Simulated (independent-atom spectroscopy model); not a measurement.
Ion backscattering of K₂WCl₆

Material: K₂WCl₆, density 3.314 g/cm³ (from a DFT-relaxed cell). Simulated ion backscattering from a thin film (Rutherford cross sections with L'Ecuyer screening, mean atomic weights, no energy loss or resonances); ideal resolution, and atoms about as light as the ion give no peak.

Conditions: 0.1 MeV ¹H ions, scattering angle 150°.

```
energy (keV)  assignment  relative intensity  kinematic factor  cross section (b/sr)
        89.9          Cl                36.5            0.8994                  42.0
        90.8           K                15.2            0.9083                  52.3
        98.0           W               100.0            0.9798                   690
```
